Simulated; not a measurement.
# YAl₂ + YGe₂ → 2 YAlGe

All three solids are relaxed on PAW files, and every method takes those cells: YAlGe in Cmcm, a = 4.07 Å, b = 10.47 Å, c = 5.78 Å, α = 90.00°, β = 90.00°, γ = 90.00°, 9×9×6 k mesh, smearing 0.05 eV; YAl₂ in Fd-3m, a = 7.88 Å, b = 7.88 Å, c = 7.88 Å, α = 90.00°, β = 90.00°, γ = 90.00°, 7×7×7 k mesh, smearing 0.05 eV; YGe₂ in I4_1/amd, a = 3.98 Å, b = 3.98 Å, c = 16.72 Å, α = 90.00°, β = 90.00°, γ = 90.00°, 12×12×12 k mesh, smearing 0.05 eV.

The product's cell, then the reactants':

```
Y Al Ge
1.0
     2.03334   -5.23308    0.00000
     2.03334    5.23308    0.00000
     0.00000    0.00000    5.78492
Y Al Ge
2 2 2
Direct
  0.68977 0.31023 0.25000
  0.31023 0.68977 0.75000
  0.00000 0.00000 0.00000
  0.00000 0.00000 0.50000
  0.39439 0.60561 0.25000
  0.60561 0.39439 0.75000
```

```yaml
crystal:
  lattice:
    - [0.00000, 3.93818, 3.93818]
    - [3.93818, 0.00000, 3.93818]
    - [3.93818, 3.93818, 0.00000]
  atoms:
    - { symbol: Y, position: [0.25000, 0.25000, 0.25000] }
    - { symbol: Y, position: [0.00000, 0.00000, 0.00000] }
    - { symbol: Al, position: [0.62500, 0.12500, 0.62500] }
    - { symbol: Al, position: [0.62500, 0.62500, 0.12500] }
    - { symbol: Al, position: [0.12500, 0.62500, 0.62500] }
    - { symbol: Al, position: [0.62500, 0.62500, 0.62500] }
```

```
Y Ge
1.0
    -1.99007    1.99007    8.36109
     1.99007   -1.99007    8.36109
     1.99007    1.99007   -8.36109
Y Ge
2 4
Direct
  0.50000 0.50000 0.00000
  0.25000 0.75000 0.50000
  0.82782 0.32782 0.50000
  0.07782 0.07782 0.00000
  0.67218 0.17218 0.50000
  0.92218 0.92218 0.00000
```

Level of theory: DFT with PBE, scalar-relativistic, in the program; no spin polarisation.

Energies are at zero smearing and zero temperature. The structures come from databases; a reactant may be hypothetical or may itself decompose, and needn't be the lowest polymorph.

The norm-conserving files are those that the library serves for this functional.

**Question.** What is the reaction energy per atom of the product, by each method?

**Answer.** LAPW -134.3 meV/atom; PAW -134.6 meV/atom; norm-conserving -133.3 meV/atom. The product is favoured against these reactants.

**Question.** How does the volume change, and what would pressure do?

**Answer.** It changes by -3.3 %, so pressure favours the product.

Cost: 9 timed runs behind this (inputs of 6 atoms) needed 5.6 s to 5.6 min of wall time each (median 54 s), on 2 threads of Arm Neoverse V1. Launch command: `dft run input.yaml --threads 2 --pin off --max-ram 5120MiB --backend cpu --events-out ev --progress --plain --runs-dir out`. The hosts were shared with other jobs. The program was a development build.
